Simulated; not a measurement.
Problem. Co2N in space group Pnnm (No. 58; Co on 4g, N on 2a) is relaxed with PBEsol in a plane-wave PAW code. What lattice parameters of the conventional cell result?

Solution. a = 4.223 Å, b = 4.484 Å, c = 2.791 Å.

Problem. Give the free coordinates with the occupied sites.

Solution. In one choice of origin and axes:

| atom | site | symmetry | x | y | z |
|---|---|---|---|---|---|
| Co | 4g | ..m | 0.2698 | 0.3246 | 0.0000 |
| N | 2a | ..2/m | 0.0000 | 0.0000 | 0.0000 |

Problem. Is it a metal or does it have a gap at this level?

Solution. No gap at this level.

The workflow started from an entry of the Crystallography Open Database (COD). Whether it is the stable phase at ambient conditions was not checked. Symmetry was held in the PBEsol relaxation; whether a distortion lowers the energy is not shown. The workflow began spin-polarised and lost its moments.

Potentials: the later of the program's two PAW sets.
